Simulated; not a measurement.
A run. Input:

Input:
```yaml
crystal:
  lattice:
    - [5.284445688, 0.0, 0.0]
    - [0.0, 5.284445688, 0.0]
    - [0.0, 0.0, 5.284445688]
  atoms:
    - { symbol: Fe, position: [0.0, 0.5, 0.5] }
    - { symbol: Fe, position: [0.5, 0.5, 0.0] }
    - { symbol: Fe, position: [0.5, 0.0, 0.5] }
    - { symbol: Fe, position: [0.0, 0.0, 0.0] }
    - { symbol: S, position: [0.3812865411, 0.1187134589, 0.8812865411] }
    - { symbol: S, position: [0.6187134589, 0.8812865411, 0.1187134589] }
    - { symbol: S, position: [0.1187134589, 0.8812865411, 0.3812865411] }
    - { symbol: S, position: [0.8812865411, 0.1187134589, 0.6187134589] }
    - { symbol: S, position: [0.8812865411, 0.3812865411, 0.1187134589] }
    - { symbol: S, position: [0.1187134589, 0.6187134589, 0.8812865411] }
    - { symbol: S, position: [0.6187134589, 0.6187134589, 0.6187134589] }
    - { symbol: S, position: [0.3812865411, 0.3812865411, 0.3812865411] }
kpoints:
  mp_grid: { grid: [4, 4, 4] }
hamiltonian:
  xc: lda
  pseudopotentials: { kind: paw }
scf:
  occupations: { method: fixed }
phonons:
  method: dfpt
  response_accuracy: low
  qmesh: [2, 2, 2]
  interpolated_qmesh: [10, 10, 10]
  dielectric: true
  rigid_motions: translations
  temperatures: { t_max: 1000, t_step: 50 }
  qpath:
    path:
      - [[0.0, 0.0, 0.0], [0.0, 0.5, 0.0], [0.5, 0.5, 0.0], [0.0, 0.0, 0.0], [0.5, 0.5, 0.5], [0.0, 0.5, 0.0]]  # Γ-X-M-Γ-R-X
      - [[0.5, 0.5, 0.5], [0.5, 0.5, 0.0], [0.5, 0.0, 0.0]]  # R-M-X_1
    npoints: 11
```

Output (shortened):

```
WARN phonons: the dynamical matrix that this run interpolates holds no multipole term above the dipole-dipole one, and a site of this crystal is no centre of …
Pseudopotential: Fe, paw, valence charge 16
Pseudopotential: S, paw, valence charge 6
Functional definition: SPW92
Crystal: 12 atoms, lattice volume = 147.570 Å³
Basis set: ecut = 420 eV, 2897 PW (Γ), exchange–correlation on 72×72×72 points (8 copies of the dense FFT grid, shifted against one another)
Bands: 68, of which v1, the nominal top of the filled ones, is band 56 counted from 1 (55 counted from 0)
Symmetry: 24 space group operations
k-points: 36 of 64 (irreducible under 1 space group operation, time reversal used)
SCF 1 converged in 10 iterations: F = -24645.709982 eV  dr2 = 6.95e-11
── the response to a field inside a basis, on 4×4×4 k-points: an SCF that follows is theirs, and a resumed run solves both again ──
Crystal: 12 atoms, lattice volume = 147.570 Å³
Bands: 57, of which v1, the nominal top of the filled ones, is band 56 counted from 1 (55 counted from 0)
k-points: 4 of 64
SCF 1 converged in 6 iterations: F = -24645.130340 eV  dr2 = 6.82e-8
WARN: field response: ε∞ stands inside a basis, on 4×4×4 points …
SCF converged after 10 iterations
Free energy (F): -24645.709982 eV
Harris-Foulkes:  -24645.709982 eV  (|F-HF|=5.09e-11)
Internal energy: -24645.709982 eV  (E = F + TS)
E sigma→0 (E₀):  -24645.709982 eV
Fermi energy:    13.740993 eV
--- Per-component energies (eV) ---
  E_band       = -810.697336
  E_kinetic    = 2321.268586
  E_local      = -11639.289429  (includes V_loc(G=0)·N_el)
  E_nonlocal   = 1102.398446
  E_hartree    = 4983.292892
  E_xc         = -1262.106800
  E_vxc        = -1339.339318  (∫ρ·V_xc dr)
  E_paw        = -9763.148538  (= ΣΔE_a)
  E_vpaw       = -1222.323583  (= ΣTr[D̂ρ^β])
  E_aug_tail   = 0.003257  (compensation charges beyond the density's cutoff)
  E_ewald      = -10390.960120
  E_core_change = 2.831723  (= ΣΔE_core)
  E_smearing   =  0.000000  (= −TS)
  E_closure    =  0.000000  (closes the sum)
  Σ components = -24645.709982   (vs F -24645.709982, Δ=0.00e0)
--- Band table (eV; the first three rows and the last of 36) ---
  k-point 0: bands = ["-71.7514", "-71.7510", "-71.7510", "-71.7510", "-38.3585", "-38.3585", "-38.3585", "-38.3554", "-38.3554", "-38.3543", "-38.3543", "-38.3543", "-38.0509", "-38.0501", "-38.0501", "-38.0501", "-3.4679", "-0.9326", "-0.9326", "-0.9326", …
  k-point 1: bands = ["-71.7513", "-71.7511", "-71.7510", "-71.7510", "-38.3580", "-38.3580", "-38.3580", "-38.3559", "-38.3553", "-38.3547", "-38.3547", "-38.3544", "-38.0508", "-38.0503", "-38.0502", "-38.0502", "-3.2079", "-1.5092", "-0.8668", "-0.8610", …
  k-point 2: bands = ["-71.7512", "-71.7512", "-71.7510", "-71.7510", "-38.3574", "-38.3574", "-38.3570", "-38.3570", "-38.3553", "-38.3553", "-38.3549", "-38.3549", "-38.0505", "-38.0505", "-38.0502", "-38.0502", "-2.4827", "-2.4827", "-0.7911", "-0.7911", …
  k-point 35: bands = ["-71.7511", "-71.7511", "-71.7511", "-71.7511", "-38.3582", "-38.3582", "-38.3582", "-38.3582", "-38.3541", "-38.3541", "-38.3541", "-38.3541", "-38.0504", "-38.0504", "-38.0504", "-38.0504", "-1.3834", "-1.3834", "-1.3834", "-1.3834", …
--- Phonons (Γ-DFPT): 2 representative perturbations + reference, on 36 of 64 k-points (Σ response iterations 6) ---
  ASR residual: 2.684e-4 → 0.000e0 eV/Å²; symmetrization residual: 6.082e-5 eV/Å²
  ASR residual per site (eV/Å²): 2.68e-4 2.68e-4 2.68e-4 2.68e-4 7.91e-5 7.91e-5 7.91e-5 7.91e-5 7.91e-5 7.91e-5 7.91e-5 7.91e-5
  Γ frequencies (cm⁻¹): 0.00 0.00 0.00 226.91 228.61 228.61 228.61 256.68 256.68 314.61 314.61 314.61 348.55 356.10 356.10 364.28 364.28 364.28 371.99 371.99 371.99 387.47 390.71 390.71 390.71 396.88 396.88 410.12 410.12 410.12 420.59 420.59 420.59 453.39 453.39 453.39
  ε∞ (high-frequency dielectric tensor):
       20.478416     0.000000     0.000000
        0.000000    20.478416     0.000000
        0.000000     0.000000    20.478416
  ε⁰ (static dielectric tensor: ions relaxed, cell fixed):
       28.379503     0.000000     0.000000
        0.000000    28.379503     0.000000
        0.000000     0.000000    28.379503
  ε⁰ − ε∞ (ionic part):
        7.901088     0.000000     0.000000
        0.000000     7.901088     0.000000
        0.000000     0.000000     7.901088
  softest optical mode at Γ: 226.91 cm⁻¹; the repairs (sum rule, projections) moved no ω² at Γ by more than (4.53 cm⁻¹)²
  Born effective charges Z* (e; rows j = field, columns β = displacement):
    site 0:
        -5.38175    0.47388   -0.04820
         0.04820   -5.38175    0.47388
        -0.47388    0.04820   -5.38175
    site 1:
        -5.38175    0.47388    0.04820
         0.04820   -5.38175   -0.47388
         0.47388   -0.04820   -5.38175
    site 2:
        -5.38175   -0.47388    0.04820
        -0.04820   -5.38175    0.47388
         0.47388    0.04820   -5.38175
    site 3:
        -5.38175   -0.47388   -0.04820
        -0.04820   -5.38175   -0.47388
        -0.47388   -0.04820   -5.38175
    site 4:
         2.69087   -0.09239   -0.02889
         0.02889    2.69087   -0.09239
         0.09239    0.02889    2.69087
    site 5:
         2.69087   -0.09239   -0.02889
         0.02889    2.69087   -0.09239
         0.09239    0.02889    2.69087
    site 6:
         2.69087   -0.09239    0.02889
         0.02889    2.69087    0.09239
        -0.09239   -0.02889    2.69087
    site 7:
         2.69087   -0.09239    0.02889
         0.02889    2.69087    0.09239
        -0.09239   -0.02889    2.69087
    site 8:
         2.69087    0.09239    0.02889
        -0.02889    2.69087   -0.09239
        -0.09239    0.02889    2.69087
    site 9:
         2.69087    0.09239    0.02889
        -0.02889    2.69087   -0.09239
        -0.09239    0.02889    2.69087
    site 10:
         2.69087    0.09239   -0.02889
        -0.02889    2.69087    0.09239
         0.09239   -0.02889    2.69087
    site 11:
         2.69087    0.09239   -0.02889
        -0.02889    2.69087    0.09239
         0.09239   -0.02889    2.69087
  Z* charge neutrality: 1.223e-2 e pre-enforcement
  solved inside a basis spanned on kpoints, on 4×4×4 k-points, its susceptibility summed on 8×8×8: ε∞ is read to err by 9.0e-2, Z* by 3.4e-2 e (field_mesh …
  optical modes at Γ without the LO–TO term, one row a degenerate level:
      ω (cm⁻¹)  modes    IR ((D/Å)²/amu)
        226.91      1             0.0000
        228.61      3             1.1250
        256.68      2             0.0000
        314.61      3             9.8225
        348.55      1             0.0000
        356.10      2             0.0000
        364.28      3             0.0000
        371.99      3            30.0178
        387.47      1             0.0000
        390.71      3             8.9380
        396.88      2             0.0000
        410.12      3             0.0000
        420.59      3           220.0212
        453.39      3             0.0000
  optical modes at Γ + LO–TO along q̂ = [1.0000, 0.0000, 0.0000]:
      ω (cm⁻¹)  modes    IR ((D/Å)²/amu)
        226.91      1             0.0000
        228.61      2             0.7500
        228.98      1             0.1523
        256.68      2             0.0000
        314.61      2             6.5483
        316.54      1             0.9039
        348.55      1             0.0000
        356.10      2             0.0000
        364.28      3             0.0000
        371.99      2            20.0118
        375.67      1             1.4255
        387.47      1             0.0000
        390.71      2             5.9586
        391.71      1             0.3965
        396.88      2             0.0000
        410.12      3             0.0000
        420.59      2           146.6808
        453.39      3             0.0000
        485.27      1            87.0965
  optical modes at Γ + LO–TO along q̂ = [0.0000, 1.0000, 0.0000]:
      ω (cm⁻¹)  modes    IR ((D/Å)²/amu)
        226.91      1             0.0000
        228.61      2             0.7500
        228.98      1             0.1523
        256.68      2             0.0000
        314.61      2             6.5483
        316.54      1             0.9039
        348.55      1             0.0000
        356.10      2             0.0000
        364.28      3             0.0000
        371.99      2            20.0118
        375.67      1             1.4255
        387.47      1             0.0000
        390.71      2             5.9586
        391.71      1             0.3965
        396.88      2             0.0000
        410.12      3             0.0000
        420.59      2           146.6808
        453.39      3             0.0000
        485.27      1            87.0965
  optical modes at Γ + LO–TO along q̂ = [0.0000, 0.0000, 1.0000]:
      ω (cm⁻¹)  modes    IR ((D/Å)²/amu)
        226.91      1             0.0000
        228.61      2             0.7500
        228.98      1             0.1523
        256.68      2             0.0000
        314.61      2             6.5483
        316.54      1             0.9039
        348.55      1             0.0000
        356.10      2             0.0000
        364.28      3             0.0000
        371.99      2            20.0118
        375.67      1             1.4255
        387.47      1             0.0000
        390.71      2             5.9586
        391.71      1             0.3965
        396.88      2             0.0000
        410.12      3             0.0000
        420.59      2           146.6808
        453.39      3             0.0000
        485.27      1            87.0965
  non-analytic LO–TO correction: the dipole-dipole term of the run's Born effective charges and high-frequency dielectric tensor (where they are solved with …
--- Phonons (arbitrary-q DFPT): 4 irreducible q on the 2×2×2 mesh ---
  q = [0.0000, 0.0000, 0.0000] (star 1, of the zone-centre solve; hermiticity 5.81e-6, symmetrization 2.01e-7):  0.00  0.00  0.00 226.91 228.61 228.61 228.61 256.68 256.68 314.61 314.61 314.61 348.55 356.10 356.10 364.28 364.28 364.28 371.99 371.99 371.99 …
  q = [0.0000, 0.0000, -0.5000] (star 3, 6 solved perturbations on 36 of 64 k-point pairs; hermiticity 9.12e-6, symmetrization 3.13e-6): 146.81 146.81 151.09 151.09 258.40 258.40 277.52 277.52 282.04 282.04 298.02 298.02 319.15 319.15 324.75 324.75 356.54 …
  q = [0.0000, -0.5000, -0.5000] (star 3, 6 solved perturbations on 36 of 64 k-point pairs; hermiticity 6.23e-6, symmetrization 3.11e-6): 211.68 211.68 211.68 211.68 245.04 245.04 245.04 245.04 292.02 292.02 292.02 292.02 312.29 312.29 312.29 312.29 356.78 …
  q = [-0.5000, -0.5000, -0.5000] (star 1, 2 solved perturbations on 36 of 64 k-point pairs; hermiticity 9.26e-6, symmetrization 5.53e-6): 249.61 249.61 249.61 249.61 252.23 252.23 252.23 252.23 265.23 265.23 265.23 265.23 323.03 323.03 323.03 323.03 333.57 …
  sum rule: each row above includes the acoustic sum rule's correction from the zone centre's row sums; it moved no ω² by more than (1.14 cm⁻¹)²
  mesh force constants: q→R imaginary residual 1.56e-17; ASR residual 2.684e-4 → 0.000e0 eV/Å²; symmetrization residual 8.195e-15 eV/Å²
  interpolated dispersion: 80 rows × 36 modes
  density of states and harmonic sums: on the 10×10×10 q-mesh, interpolated from the force constants of a 2×2×2 supercell (with the dipole–dipole term)
  largest difference from the sums on the solved wave vectors: F 6.72e-2 eV, S 9.94e-5 and C_V 3.19e-5 eV/K
  zero-point energy: 0.762172 eV/cell   skipped modes (ω ≤ 0): 3   left out of the sums: 8.33e-5 of the cell's modes …
```

Cost: roughly 14 core-minutes on shared cores.

Space group Pa-3. The cell was relaxed with LDA under the symmetry of its start. The run is not spin-polarised.

Potentials: the later of the program's two PAW sets.

The program is a plane-wave DFT code.
